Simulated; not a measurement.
SiS2:
```
SiS2
1.0
   -2.77094     4.82388     2.76145
    2.77094    -4.82388     2.76145
    2.77094     4.82388    -2.76145
S Si
4 2
Direct
  0.88257   0.79015   0.67273
  0.38257   0.70985   0.09242
  0.61743   0.29015   0.90758
  0.11743   0.20985   0.32727
  0.75000   0.75000   0.00000
  0.25000   0.25000   0.00000
```

Cartesian axes are those of the cell as given.

Give the high-frequency dielectric tensor and the Born effective charge tensors of the independent atoms from DFPT, r²SCAN+D4 (plane waves, PAW).


ε∞:
```
3.34  0.00  0.00
0.00  3.49  0.00
0.00  0.00  4.78
```
Z* of atom 1 (S), rows: field, columns: displacement, in e:
```
-0.72  -0.34   0.00
-0.41  -0.75   0.00
 0.00   0.00  -2.13
```
Z* of atom 5 (Si), rows: field, columns: displacement, in e:
```
1.45  0.00  0.00
0.00  1.50  0.00
0.00  0.00  4.26
```

Static charges for comparison (Bader): S1 -1.36, Si5 +2.72 e. Born charges measure polarisation by displacement and can exceed these by far.

Space group Ibam. The r²SCAN+D4 relaxation kept the symmetry of its start; of distortions, only those at the zone centre were tested.

Potentials: the later of the program's two PAW sets.
